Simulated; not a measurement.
One crystal and one scan (scan of one atom of the cell) at two levels, PBE (plane waves to 420 eV, PAW, scalar-relativistic) and r2SCAN (plane waves to 500 eV, PAW, scalar-relativistic), each from its own relaxed cell and on its own mesh.

The crystal is MgSe (rock salt); one Mg atom of a 2-atom cell moves by s along Cartesian x, with its periodic images.

E stands for the smeared free energy. MgSe was relaxed with its symmetry unable to fall. The PAW data are the program's earlier set. Both scans cover s from -0.550 to 0.550 Å.

```json
[
 {"quantity": "Lattice constant a (Å)", "run 1": "5.508", "run 2": "5.473"},
 {"quantity": "Energy at s = 0.550 Å (meV/cell)", "run 1": "628", "run 2": "688"},
 {"quantity": "Force along the line at s = -0.550 Å (eV/Å)", "run 1": "3.529", "run 2": "3.835"},
 {"quantity": "Force constant k = d²E/ds² at s = 0 (finite differences) (eV/Å²)", "run 1": "2.03", "run 2": "2.29"},
 {"quantity": "Zone-centre optical wavenumber from k (transverse: no LO-TO term) (cm⁻¹)", "run 1": "172", "run 2": "183"}
]
```

**Question.** Which run is which level?

**Answer.** Run 1 is PBE, run 2 is r2SCAN. PBE gives the higher value for: lattice constant a. PBE gives the lower value for: energy at s = 0.550 Å; force along the line at s = -0.550 Å; force constant k = d²E/ds² at s = 0; zone-centre optical wavenumber from k. Both give the same symmetry of the curve: even: the same for both signs. Neither level is exact: the differences show how much the result hangs on the functional.

(A displaced cell: forces are minus the slopes of the energy, force constants its curvatures, and phonons follow from these.)
